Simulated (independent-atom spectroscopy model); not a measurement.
**X-ray reflectivity of NiO / Si**

Simulated: specular X-ray reflectivity by Parratt recursion with Névot-Croce roughness and Henke factors; no beam divergence or background; θ is the grazing angle of incidence, not 2θ. Photon energy 8047.8 eV; layers from the top.

```
layer  density (g/cm³)  thickness (nm)  roughness of its top (nm)
  NiO             5.93            25.5                       0.64
   Si             2.33       substrate                       0.49
```

(θ (°), log₁₀ R): (0.090, 0.00), (0.130, -0.01), (0.170, -0.01), (0.210, -0.01), (0.250, -0.02), (0.290, -0.03), (0.330, -0.11), (0.370, -1.39), (0.410, -0.87), (0.450, -1.35), (0.490, -2.19), (0.530, -1.55), (0.570, -1.79), (0.610, -2.89), (0.650, -2.30), (0.690, -2.11), (0.730, -2.52), (0.770, -3.56), (0.810, -2.71), (0.850, -2.59), (0.890, -3.03), (0.930, -4.06), (0.970, -3.15), (1.010, -3.00), (1.050, -3.39), (1.090, -4.58), (1.130, -3.59), (1.170, -3.38), (1.210, -3.69), (1.250, -4.92), (1.290, -4.07), (1.330, -3.74), (1.370, -3.95), (1.410, -4.97), (1.450, -4.62), (1.490, -4.11), (1.530, -4.22), (1.570, -4.98), (1.610, -5.29), (1.650, -4.51), (1.690, -4.49), (1.730, -5.04), (1.770, -6.33), (1.810, -4.94), (1.850, -4.80), (1.890, -5.17), (1.930, -7.48), (1.970, -5.43), (2.010, -5.13), (2.050, -5.35), (2.090, -6.45), (2.130, -6.01), (2.170, -5.49), (2.210, -5.58), (2.250, -6.28), (2.290, -6.71), (2.330, -5.90), (2.370, -5.86), (2.410, -6.32), (2.450, -7.34)

The reflectivity stays below one half from 0.37° on. Away from its ends the grid shows 13 minima deeper than 0.02 in log₁₀ R, and log₁₀ R is -7.3 at 2.45°.
